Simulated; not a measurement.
## At (fcc)

Computed with an electronic-structure code (plane waves, PAW, 600 eV cutoff): PBE, scalar-relativistic, no spin polarisation, 14×14×14 k-mesh, Gaussian smearing of 0.05 eV. The datasets are the program's generated set soft_2.

```
At
1.0
     0.00000    2.68957    2.68957
     2.68957    0.00000    2.68957
     2.68957    2.68957    0.00000
At
1
Direct
  0.00000 0.00000 0.00000
```

The run above is the reference. The same cell was run again with other input settings; several of them aren't fit for production, so the rows show the settings' effect and aren't properties of the material.

| keys changed | outcome | ΔE (meV/atom) | P (GPa) | gap on the mesh (eV) | cell moment (μB) | largest force component (eV/Å) | SCF iterations | rough core-seconds | new warnings |
| --- | --- | --- | --- | --- | --- | --- | --- | --- | --- |
| none (reference) | converged | 0.0 | 0.0 | metal | – | 0.000 | – | – | – |
| scf.algorithm: "density_mixing"; kpoints.mp_grid.grid: [14, 14, 14] → [5, 5, 5]; hamiltonian.pseudopotentials: {"kind": "nc"} | converged | – | -0.3 | metal | – | 0.000 | 5 | 1 | – |
| scf.eigensolver.kind: "davidson"; basis.precision: "f64" | converged | 0.0 | 0.0 | metal | – | 0.000 | 5 | 15 | – |
| basis.xc_grid: 2 | converged | 0.0 | 0.0 | metal | – | 0.000 | 5 | 8 | – |

These changes also left energy (to 0.1 meV/atom), pressure, gap, moment and forces as in the reference: scf.n_extra_bands: 32; scf.initial_density.chi_scale: 0.0 | scf.algorithm: "density_mixing".

ΔE is the energy with the smearing extrapolated to zero. It is left out where the change alters the Hamiltonian or the spin treatment. The varied runs start from atomic densities (corrected by the program's trained start where that serves), with the default search for lower states unless a row changes it.

What happens with these changes: scf.mixing.algorithm: "msr1"; scf.mixing.beta: 0.9; scf.mixing.ndim: 4; scf.occupations.width: 0.05 → null; scf.occupations.method: "gaussian" → "tetrahedron_uncorrected"?

outcome converged, ΔE (meV/atom) 25.5, P (GPa) 0.2, gap on the mesh (eV) metal, largest force component (eV/Å) 0.000, SCF iterations 6, rough core-seconds 10, new warnings band table not solved further.

What happens with these changes: scf.occupations.method: "gaussian" → "fermi_dirac"; scf.occupations.width: 0.05 → 0.2?

outcome converged, ΔE (meV/atom) -5.0, P (GPa) 0.7, gap on the mesh (eV) metal, largest force component (eV/Å) 0.000, SCF iterations 5, rough core-seconds 8.

Changing scf.algorithm only steers the path to self-consistency, so the energy stays within 0.5 meV/atom.

Other pseudopotential files need their own cutoff; where it is too low, pressure and moments show the cutoff and not the files.

2 further runs (cut off, refused for memory, with changed atoms or starts, or in doubt) are left out.

Of the reference: No spin–orbit coupling, a notable omission for heavy elements. The cutoff lies a little under the one recommended for one of the datasets.

Hardware for the timed runs behind this: 2 threads of Arm Neoverse N1. The hosts were shared, and the program was a development build.
